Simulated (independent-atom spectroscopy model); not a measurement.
# Angle-resolved photoemission from 0.45 nm In on MgO

Simulated: angle-resolved photoelectron peak ratio of a uniform film on a substrate, with effective attenuation lengths from TPP-2M inelastic mean free paths (nominal band gaps) corrected for elastic scattering by the single-scattering albedo, Dirac-Hartree-Slater cross sections, magic-angle geometry in the dipole approximation. Angles are from the surface normal. Film In (6.72 g/cm³) on MgO (3.58 g/cm³), photon energy 1486.7 eV, peaks In 3d5/2 (film) and Mg 1s (substrate).

Attenuation lengths: 2.03 nm for the film peak in the film, 0.605 nm for the substrate peak in the film and 0.545 nm in the substrate.

The ratio is R = R∞·[1 − exp(−d/(L_f cos θ))]/exp(−d/(L_s cos θ)), with L_f and L_s the first two lengths and R∞ = 2.811 the ratio of the bulk signals, which holds the third.

```
emission angle (°)  film/substrate ratio
                 0                  1.17
                10                  1.20
                20                  1.30
                30                  1.50
                40                  1.86
                45                  2.16
                50                  2.60
                55                  3.29
```
